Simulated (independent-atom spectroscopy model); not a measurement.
X-ray reflectivity of TaN / Pd / InP

Simulated: specular X-ray reflectivity by Parratt recursion with Névot-Croce roughness and Henke factors; no beam divergence or background; θ is the grazing angle of incidence, not 2θ. Photon energy 10000 eV; layers from the top.

| layer | density (g/cm³) | thickness (nm) | roughness of its top (nm) |
| --- | --- | --- | --- |
| TaN | 13.68 | 34.3 | 0.82 |
| Pd | 11.07 | 1.59 | 0.53 |
| InP | 4.81 | substrate | 0.31 |

(θ (°), log₁₀ R): (0.070, -0.03), (0.090, -0.03), (0.110, -0.04), (0.130, -0.05), (0.150, -0.06), (0.170, -0.07), (0.190, -0.08), (0.210, -0.10), (0.230, -0.11), (0.250, -0.13), (0.270, -0.15), (0.290, -0.18), (0.310, -0.21), (0.330, -0.27), (0.350, -0.37), (0.370, -0.55), (0.390, -0.75), (0.410, -0.98), (0.430, -1.11), (0.450, -1.27), (0.470, -1.50), (0.490, -1.51), (0.510, -1.60), (0.530, -1.88), (0.550, -1.94), (0.570, -1.87), (0.590, -2.04), (0.610, -2.36), (0.630, -2.30), (0.650, -2.20), (0.670, -2.38), (0.690, -2.77), (0.710, -2.70), (0.730, -2.51), (0.750, -2.63), (0.770, -3.07), (0.790, -3.17), (0.810, -2.85), (0.830, -2.84), (0.850, -3.21), (0.870, -3.74), (0.890, -3.27), (0.910, -3.07), (0.930, -3.26), (0.950, -3.95), (0.970, -3.93), (0.990, -3.40), (1.010, -3.36), (1.030, -3.75), (1.050, -5.03), (1.070, -3.94), (1.090, -3.59), (1.110, -3.69), (1.130, -4.32), (1.150, -5.16), (1.170, -4.00), (1.190, -3.80), (1.210, -4.03), (1.230, -4.93), (1.250, -4.77)

The reflectivity stays below one half from 0.35° on. Away from its ends the grid shows 9 minima deeper than 0.02 in log₁₀ R, and log₁₀ R is -4.8 at 1.25°.
